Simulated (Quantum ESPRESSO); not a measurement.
Field gradients of Li₆AsP from a PBE PAW density (pw.x of a modified build of Quantum ESPRESSO, JTH datasets) with the all-electron reconstruction of Petrilli and co-workers, 20 Ha, k-mesh 6×6×3 through Γ:

```xyz
8
Lattice="4.2834 0.0000 0.0000 -2.1417 3.7095 0.0000 0.0000 0.0000 7.6420" Properties=species:S:1:pos:R:3 pbc="T T T"
Li     0.0000     0.0000     1.9105
Li     0.0000     0.0000     5.7315
Li     0.0000     2.4730     4.4917
Li     2.1417     1.2365     3.2057
Li     2.1417     1.2365     0.6153
Li     0.0000     2.4730     6.9713
As     0.0000     2.4730     1.9105
P      2.1417     1.2365     5.7315
```
The cell was made here from a computed Materials Project entry: one of 2 P replaced by As, cell and atoms relaxed (PBE without dispersion, pw.x of Quantum ESPRESSO, symmetry kept). The parent is Li3P in P6₃/mmc; whether this form has been observed was not checked. The swapped cell is a model, not a known phase. Stability against distortions was not tested.

Vzz is the sum of three terms, each taken along its main axis: the smooth valence density, the ions (nucleus and frozen core) with the augmentation charges of all other spheres, and the all-electron minus smooth density in the atom's own sphere. The split hangs on the datasets.  Cores are frozen. Against all-electron runs on small test molecules, this scheme's |Vzz| missed by +6 % on Li, −8 % on As. P had no test against all-electron runs.

```tsv
site	smooth valence density	ions and other spheres	own sphere	Vzz (a.u.)
Li1 (atom 1)	0.187	-0.161	?	?
Li2 (atom 2)	0.158	-0.130	?	?
As (atom 7)	0.037	-0.027	?	?
P (atom 8)	0.017	-0.011	?	?
```

### Question
Some entries are withheld; supply them.

### Answer

- Li1 (atom 1), own sphere: 0.005
- Li1 (atom 1), Vzz (a.u.): 0.031
- Li2 (atom 2), own sphere: 0.004
- Li2 (atom 2), Vzz (a.u.): 0.032
- As (atom 7), own sphere: 0.393
- As (atom 7), Vzz (a.u.): 0.403
- P (atom 8), own sphere: 0.067
- P (atom 8), Vzz (a.u.): 0.073
